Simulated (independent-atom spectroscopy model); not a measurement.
**Ba₂LuRuO₆: X-ray fluorescence**

Material: Ba₂LuRuO₆, density 7.59 g/cm³ (from a cell in the Crystallography Open Database). Simulated primary fluorescence of a thick homogeneous sample (Sherman equation, xraylib cascade cross sections); no secondary enhancement or detector response. Only a fixed set of main lines is modelled (Kα, Kβ; from Sc Lℓ, Lη, Lα, Lβ1-4,6,15, Lγ1-3; from Gd Mα and Mβ, which are rough), and Siegbahn partners within 80 eV are merged at their weighted mean. Lines under 1 keV or 0.3 % are left out.

Input settings:

```yaml
task: "xrf"
elements: ["Ba", "Lu", "Ru", "O"]
counts: [2, 1, 1, 6]
density: 7.59   # g/cm^3
photon_energy: 30.0   # keV
incidence_angle: 60   # deg
take_off_angle: 40   # deg
```

Conditions: 30 keV photons, incidence 60°, take-off 40° from the surface.

```tsv
energy (keV)	assignment	relative intensity	depth (μm)
4.465	Ba Lα1,2	0.65	1.8
4.827	Ba Lβ1	0.48	2.2
4.897	Ba Lβ3,4	0.41	2.3
7.650	Lu Lα1,2	3.8	3.4
8.607	Lu Lβ4	0.87	4.6
8.709	Lu Lβ1	3.4	4.7
8.847	Lu Lβ3	1.2	4.9
9.048	Lu Lβ2,15	0.99	5.1
10.144	Lu Lγ1	0.70	5.3
10.490	Lu Lγ2,3	0.55	5.1
19.150	Ru Kα2	52.0	19
19.279	Ru Kα1	100.0	19
21.649	Ru Kβ1,3	33.1	24
22.074	Ru Kβ2	5.5	24
```

The depth is the 1/e sampling depth of each line in this geometry.

Task: How do the shares of the listed intensity compare with the atomic fractions?

Result: Ru: 93.6 % of the intensity, 10.0 % of the atoms; Lu: 5.7 % of the intensity, 10.0 % of the atoms; Ba: 0.8 % of the intensity, 20.0 % of the atoms. Excitation, fluorescence yield and absorption in the matrix differ from line to line. No peak is listed for O (not excited, outside the range or under the cut).
